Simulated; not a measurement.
The relaxed structure here is a generated cell of Mo: the first start was made by placing the elements on the sites of a structure type, and the end was not matched to a known phase here, so it may be hypothetical. Known forms of Mo include space group No. 229.

A relaxed structure of Mo. Space group Fd-3m (No. 227), diamond type. The numbers are results of PBEsol (plane waves to 420 eV, PAW, scalar-relativistic), not measurements.

```cif
data_Mo2
_chemical_formula_sum 'Mo2'
_space_group_name_H-M_alt 'P 1'
_space_group_IT_number 1
_cell_length_a 3.96749
_cell_length_b 3.96749
_cell_length_c 3.96749
_cell_angle_alpha 60.000
_cell_angle_beta 60.000
_cell_angle_gamma 60.000
loop_
_space_group_symop_operation_xyz
  'x, y, z'
loop_
_atom_site_label
_atom_site_type_symbol
_atom_site_fract_x
_atom_site_fract_y
_atom_site_fract_z
_atom_site_occupancy
Mo1 Mo 0.25000 0.25000 0.25000 1
Mo2 Mo 0.00000 0.00000 0.00000 1
```

For Mo, the volume per atom is 22.08 Å³. The density is 7.22 g/cm³. The band gap comes out as zero (metallic) and the density of states at the Fermi level is about 1.3 states/eV/atom (0.05 eV Fermi–Dirac broadening, 14×14×14 k-mesh). The shortest distances is Mo–Mo 2.43 Å and the k-mesh is 14×14×14.

Band energies at high-symmetry points (eV from the Fermi level; labels of this space group; no spin-orbit coupling), from −5 eV up to 1.0 eV:

| point | energies |
|---|---|
| Γ | -4.96 -2.38 -2.38 -1.39 -1.39 -1.39 |
| X | -3.22 -3.22 -1.63 -1.63 0.04 0.04 0.54 0.54 |
| U | -3.47 -2.87 -2.07 -0.95 -0.31 0.25 0.45 0.49 |
| K | -3.47 -2.87 -2.07 -0.95 -0.31 0.25 0.45 0.49 |
| L | -2.32 -2.21 -2.12 -2.12 -1.69 -1.69 0.38 |
| W | -3.35 -3.35 -1.14 -1.14 -0.05 -0.05 0.22 0.22 |

No spin polarisation in the result.

The run could not lose the symmetry of its start, so the end can be a saddle point.

All atoms sit on sites fixed by symmetry, so only the cell could relax.
